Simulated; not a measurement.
The relaxed structure here is a generated cell of AlIr: the first start was made by a random draw of sites in a space group, and the end was not matched to a known phase here, so it may be hypothetical.

One stationary structure of AlIr. All values below come from PBEsol (plane waves to 420 eV, PAW, scalar-relativistic).

```xyz
4
Lattice="4.0606 0.0000 0.0000 -2.0303 3.5166 0.0000 0.0000 0.0000 4.6736" Properties=species:S:1:pos:R:3 pbc="T T T"
Al     0.0000     0.0000     3.5052
Al     0.0000     0.0000     1.1684
Ir     0.0000     2.3444     1.1684
Ir     2.0303     1.1722     3.5052
```

Q: Determine the symmetry and give the standard cell with its independent sites.

A: Space group P6₃/mmc (No. 194); a = b = 4.061 Å, c = 4.674 Å, α = β = 90.00°, γ = 120.00°

| atom | site | symmetry | x | y | z |
|---|---|---|---|---|---|
| Al | 2b | -6m2 | 0.0000 | 0.0000 | 0.2500 |
| Ir | 2c | -6m2 | 0.3333 | 0.6667 | 0.2500 |

Q: Give the shortest distances between elements (the closest pairs, up to four, under 3.6 Å).

A: Al–Al 2.34 Å; Al–Ir 2.34 Å; Ir–Ir 3.31 Å.

| Item | Value |
|---|---|
| Volume per atom | 16.68 Å³ |
| Band gap | no gap (metallic) |
| Density of states at the Fermi level | about 0.18 states/eV/atom (0.05 eV Fermi–Dirac broadening, 13×13×10 k-mesh) |

No spin polarisation in the result.

The run could not lose the symmetry of its start: the end is stationary, and may be a saddle point rather than a minimum.
